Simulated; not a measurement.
Clean, relaxed (110) surface of GdRh, space group Pm-3m (No. 221) (top face towards +c; held atoms: 1, 2):

```yaml
crystal:
  lattice:
    - [3.47438, 0.00000, 0.00000]
    - [0.00000, 4.91352, 0.00000]
    - [0.00000, 0.00000, 21.91352]
  atoms:
    - { symbol: Gd, position: [0.00000, 0.50000, 0.38789] }
    - { symbol: Rh, position: [0.50000, 0.00000, 0.38789] }
    - { symbol: Gd, position: [0.00000, 0.00000, 0.49638] }
    - { symbol: Rh, position: [0.50000, 0.50000, 0.49923] }
    - { symbol: Gd, position: [0.00000, 0.50000, 0.61251] }
    - { symbol: Rh, position: [0.50000, 0.00000, 0.59963] }
```

The calculation used DFT PBE+U, scalar-relativistic, plane waves, PAW. Settings: cutoff 420 eV, Γ-centred mesh 8×6×1 on the computed 6-atom cell, Gaussian smearing of 0.10 eV; U_eff Gd 6.00 eV on the f shells (Löwdin-orthogonalised atomic orbitals); collinear spin with starting moments 7.8 -0.2 7.8 -0.2 7.8 -0.2 μB. A dipole correction removes the field between periodic images along c.

With the adsorbate the run is spin-polarised, its anchoring atom started with 1 μB.

F (atom) is adsorbed on the top face, one adsorbate per 17.1 Å², and relaxed from 2 starting sites (fractions of a and b). E_ads counts from the clean slab and the free adsorbate (spin-polarised where it has unpaired electrons); negative means bound. Heights count from the highest slab atom after relaxation. Δφ is the top face's. Δp counts per cell along +c. Bonded neighbours lie within 1.25 times the sum of covalent radii. With the adsorbate the cell is lengthened along c to keep the vacuum.

| start | ends at | E_ads (eV) | height (Å) | shortest contact | Δφ (eV) | Δp (e·Å) | cell moment (μB) |
| --- | --- | --- | --- | --- | --- | --- | --- |
| top (Gd) at (0.00, 0.50) | (0.00, 0.50), 1 bonded neighbour | -5.04 | 1.99 | F–Gd 1.99 Å | +3.89 | -0.369 | 21.5 |
| hollow (Rh-Gd-Gd) at (0.50, 0.67) | (0.50, 0.60), 2 bonded neighbours | -5.87 | 1.40 | F–Gd 2.24 Å | +1.15 | -0.116 | 21.5 |

The lowest end comes from the hollow (Rh-Gd-Gd) at (0.50, 0.67) start.

Each end is the local minimum or symmetric point that its start leads to. On a slab this thin, differences under about 0.1 eV aren't settled.

The state reached may not be the lowest one. Spin-orbit coupling is left out, which matters for the bands of heavy elements. The CsCl structure is a prototype's; whether GdRh takes it wasn't checked.

Half the bond energy of F2 is 1.16 eV at this level, so against ½ F2 the lowest end of the 2 starts lies at -5.87 + 1.16 = -4.71 eV: splitting F2 onto such sites is downhill at this coverage (electronic energies alone, barriers aside). For the lowest end the change of work function follows from the dipole (Helmholtz): Δφ = −(e/ε0)·Δp/A = −180.95 V·Å × (-0.116 e·Å) / 17.1 Å² = +1.23 eV, against +1.15 eV computed; strictly the dipole sets the difference between the two faces. The added dipole points into the slab (negative end outward), which raises the work function.

Wall time of the runs, where recorded: PBE+U single point (2 atoms), 3.5 s; PBE+U cell relaxation (2 atoms), 29 s; PBE+U relaxation (3 runs, 6 to 7 atoms), 6 to 17 min each. They ran on 4 threads of Arm Neoverse N1. Launch command: `dft run input.yaml --threads 4 --pin off --max-ram 10240MiB --backend cpu --events-out ev --progress --plain --runs-dir out`. The times give a sense of scale, and aren't a controlled comparison. The hosts were shared with other jobs. The program was a development build.
